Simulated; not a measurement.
Simulated powder pattern, Ag Kα, λ = 0.560885 Å (kinematic, ideal powder, no thermal factors, no anomalous dispersion; the 30 strongest lines at most, above 1 %, up to 2θ = 30°):

| 2θ (°) | I/Imax (%) |
|---|---|
| 8.64 | 100 |
| 14.13 | 85 |
| 16.58 | 55 |
| 20.03 | 16 |
| 21.85 | 25 |
| 24.60 | 34 |
| 26.11 | 19 |
| 28.48 | 11 |
| 29.81 | 18 |

The pattern belongs to a structure relaxed with PBEsol (plane waves, PAW).

Question: Which of these materials gives this?
(A) CaS, rock salt
(B) AgI, zinc blende
(C) LiF, rock salt

Answer: B, AgI, zinc blende

Question: Give the lattice parameters.

Answer: a = 6.450 Å.

Space group F-43m (zinc blende). Symmetry was held in the PBEsol relaxation. No spin polarisation was allowed. Spin–orbit coupling is left out wherever it is not named.

Potentials: the later of the program's two PAW sets.
